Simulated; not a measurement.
Given:

CaIn₂:
```
CELL_PARAMETERS angstrom
      4.90064     0.00000     0.00000
     -2.45032     4.24407     0.00000
      0.00000     0.00000     7.79790
ATOMIC_POSITIONS crystal
  Ca 0.00000 0.00000 0.75000
  Ca 0.00000 0.00000 0.25000
  In 0.33333 0.66667 0.95046
  In 0.66667 0.33333 0.04954
  In 0.66667 0.33333 0.45046
  In 0.33333 0.66667 0.54954
```

This is the r²SCAN-relaxed structure.

Problem. All from r²SCAN (plane waves, PAW), unless another level is named. Predict the density of states at the Fermi level.

Solution. 0.11 states/eV per atom (mean over ±0.08 eV).

Problem. And the formation energy from the elements (no fitted shifts)?

Solution. -0.59 eV/atom.

Space group P6_3/mmc. The first step of the workflow began from a Materials Project structure, measured or hypothetical; the Crystallography Open Database copy checked does not list it. Whether it is the stable phase at ambient conditions was not checked. The r²SCAN relaxation kept the symmetry of its start; whether a distortion lowers the energy is not shown. The references are the lowest solids computed at this level, not always the standard phases. Scalar-relativistic: spin–orbit coupling is off unless named, which matters more the heavier the elements.

Potentials: the later of the program's two PAW sets.
